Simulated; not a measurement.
The relaxed structure here is a generated cell of TiC: the first start was made by placing the elements on the sites of a structure type, and the end was not matched to a known phase here, so it may be hypothetical. Known forms of TiC include space group No. 225.

The end point of a relaxation of TiC. Space group P4/nmm (No. 129). Calculation: PBE (plane waves to 420 eV, PAW, scalar-relativistic).

```cif
data_C2Ti2
_chemical_formula_sum 'Ti2 C2'
_space_group_name_H-M_alt 'P 1'
_space_group_IT_number 1
_cell_length_a 4.01436
_cell_length_b 4.01436
_cell_length_c 2.68677
_cell_angle_alpha 90.000
_cell_angle_beta 90.000
_cell_angle_gamma 90.000
loop_
_space_group_symop_operation_xyz
  'x, y, z'
loop_
_atom_site_label
_atom_site_type_symbol
_atom_site_fract_x
_atom_site_fract_y
_atom_site_fract_z
_atom_site_occupancy
Ti1 Ti 0.00000 0.00000 0.00000 1
Ti2 Ti 0.50000 0.50000 0.00000 1
C1 C 0.00000 0.50000 0.72567 1
C2 C 0.50000 0.00000 0.27433 1
```

For TiC, the volume per atom comes out as 10.82 Å³ and the band gap comes out as no gap (metallic). The density of states at the Fermi level is about 0.35 states/eV/atom (0.05 eV Fermi–Dirac broadening, 12×12×17 k-mesh), the shortest distances is C–Ti 2.14 Å; Ti–Ti 2.69 Å; C–C 2.69 Å and the k-mesh comes out as 12×12×17.

Band energies at high-symmetry points (eV from the Fermi level; labels of this space group; no spin-orbit coupling), from −5 eV up to 2.0 eV:

```
point                                       energies
-----  ---------------------------------------------
Γ          -2.72 -2.72 -2.40 -1.23 -0.53 -0.27 -0.27
X                -3.47 -3.47 -2.54 -2.54 -0.85 -0.85
M                  -2.05 -2.05 -0.77 -0.77 1.62 1.62
Z          -4.93 -3.89 -3.89 -3.26 -1.05 -1.05 -0.32
R      -4.63 -4.63 -2.72 -2.72 -1.31 -1.31 0.98 0.98
A      -3.63 -3.63 -2.55 -2.55 -2.39 -2.39 1.65 1.65
```

No spin polarisation in the result.

The run could not lose the symmetry of its start: the end is stationary, and may be a saddle point rather than a minimum.

It was reached from a disturbed copy of a Pm-3m (No. 221) cell (CsCl type), against which it lies -0.29 eV/atom.
